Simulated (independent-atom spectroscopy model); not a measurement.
FeCuSO: photoelectron survey

Material: FeCuSO, density 4.404 g/cm³ (from a cell in the Crystallography Open Database). Simulated survey. Each area is atoms × Dirac-Hartree-Slater cross section × dipole angular factor (unpolarised light) × TPP-2M mean free path, with flat transmission and tabulated elemental binding energies, so there are no chemical shifts. The TPP-2M gap parameter is set to 0, which shortens the paths if the solid is an insulator. Listed are full shells bound by more than 14 eV, with kinetic energy above 150 eV and area above 1 % of the strongest (a doublet is listed only if both partners pass the cuts on binding and kinetic energy, and then whole if its stronger partner passes 1 %); Auger lines and the 2s levels of N, O and F are left out, and shallow levels are bands in real solids.

Conditions: photon energy 1486.7 eV, 90° between source and analyser.

```
binding energy (eV)  assignment  relative intensity
               52.7       Fe 3p                20.3
               75.1    Cu 3p3/2                20.1
               77.3    Cu 3p1/2                10.4
               91.3       Fe 3s                 9.8
              122.5       Cu 3s                12.5
              162.5     S 2p3/2                12.0
              163.6     S 2p1/2                 6.1
              230.9        S 2s                17.6
              532.0        O 1s                28.8
              706.8    Fe 2p3/2                81.2
              719.9    Fe 2p1/2                41.4
              844.6       Fe 2s                33.8
              932.7    Cu 2p3/2               100.0
              952.3    Cu 2p1/2                50.2
             1096.7       Cu 2s                29.3
```

Q: How do the shares of the listed intensity compare with the atomic fractions?

A: Cu: 47.0 % of the intensity, 25.0 % of the atoms; Fe: 39.4 % of the intensity, 25.0 % of the atoms; S: 7.5 % of the intensity, 25.0 % of the atoms; O: 6.1 % of the intensity, 25.0 % of the atoms. Subshell cross sections and mean free paths differ from peak to peak.
